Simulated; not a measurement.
Phonons of a relaxed structure of Zr by density-functional perturbation theory (low response-accuracy setting, no LO–TO term) at Γ and zone-boundary points with q components 0 or ½ of the primitive reciprocal vectors. Computed with r2SCAN (plane waves to 500 eV, PAW, scalar-relativistic). Γ-centred k-mesh 16×16×10, Fermi–Dirac smearing 0.05 eV. The values are rounded to 5 cm⁻¹; in metals and narrow-gap cells they move by 10 % and more with mesh and smearing.

```
CELL_PARAMETERS angstrom
      3.24591     0.00000     0.00000
     -1.62295     2.81104     0.00000
      0.00000     0.00000     5.15116
ATOMIC_POSITIONS crystal
  Zr 0.33333 0.66667 0.75000
  Zr 0.66667 0.33333 0.25000
```

Space group P6₃/mmc (No. 194), hcp (Mg type).

### Question
Is this structure dynamically stable at those wavevectors?

### Answer
No instability shows at these points (nothing beyond 15i cm⁻¹, the threshold used here). Other wavevectors were not sampled, so this does not prove stability.

### Question
Give the phonon wavenumbers.

### Answer
| q | wavenumbers (cm⁻¹; i marks imaginary) |
|---|---|
| Γ | 0 (×3), 90 (×2), 145 |
| M (½, 0, 0) | 75, 85, 160 (×2), 180, 185 |
| A (0, 0, ½) | 60 (×4), 135 (×2) |
| L (½, 0, ½) | 130 (×4), 200 (×2) |

No spin polarisation in the result.
